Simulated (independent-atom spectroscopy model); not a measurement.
# Angle-resolved photoemission from 0.44 nm GaP on Si

Model calculation of the angle-resolved photoelectron peak ratio of a uniform film on a substrate, with effective attenuation lengths from TPP-2M inelastic mean free paths (nominal band gaps) corrected for elastic scattering by the single-scattering albedo, Dirac-Hartree-Slater cross sections, magic-angle geometry in the dipole approximation. Angles are from the surface normal. Film GaP (4 g/cm³) on Si (2.33 g/cm³), photon energy 1486.7 eV, peaks Ga 2p3/2 (film) and Si 2s (substrate).

Attenuation lengths: 0.864 nm for the film peak in the film, 2.47 nm for the substrate peak in the film and 2.75 nm in the substrate.

The ratio is R = R∞·[1 − exp(−d/(L_f cos θ))]/exp(−d/(L_s cos θ)), with L_f and L_s the first two lengths and R∞ = 3.353 the ratio of the bulk signals, which holds the third.

```tsv
emission angle (°)	film/substrate ratio
0	1.60
10	1.62
20	1.70
30	1.83
40	2.05
45	2.21
50	2.42
55	2.69
```
